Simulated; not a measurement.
# How far is this Ga₃Cu from the hull?

Level of theory: DFT PBE, scalar-relativistic, plane waves, PAW. Settings: cutoff 420 eV, Γ-centred meshes spaced at most about 0.3 Å⁻¹, and about 0.25 Å⁻¹ or finer for metals (2π included), Gaussian smearing. No spin polarisation.

The zero of energy is the elements' standard structures at the same level; no fitted shifts are applied.

These are static total energies at zero pressure.

The competitors are the elements and 6 reference phases of this chemical system (from databases or known types: Ga2Cu, Ga3Cu, Ga4Cu9, GaCu2, GaCu3, GaCu4), relaxed at the same level; other known phases may be missing.

The candidate was reached from: random cell.

```xyz
4
Lattice="-2.0112 2.0112 4.0208 2.0112 -2.0112 4.0208 2.0112 2.0112 -4.0208" Properties=species:S:1:pos:R:3 pbc="T T T"
Ga    0.0000    2.0112    2.0104
Ga    2.0112    0.0000    2.0104
Ga    0.0000    0.0000    0.0000
Cu    0.0000    0.0000    4.0208
```

The lowest competing mixture at this composition:

```tsv
phase	space group	source	share of atoms	ΔE_f (eV/atom)
Ga	-	element	0.2500	-0.0013
Ga2Cu	P4/mmm (No. 123)	COD	0.7500	-0.080
```

The lowest database cell of Ga (-0.0013) lies slightly below the reference, hence the non-zero entry.

Problem. What are the hull's energy here, the candidate's formation energy and its margin?

Solution. The hull lies at -0.060 eV/atom, the weighted sum of the last column. The candidate has 0.061 eV/atom, which is 121 meV/atom above it. The candidate matches no cell in the subsets of the Crystallography Open Database and the Materials Project at hand. It is metastable at best. Whether it is a true minimum wasn't tested by phonons. It has the TiAl3 (D0_22) type.
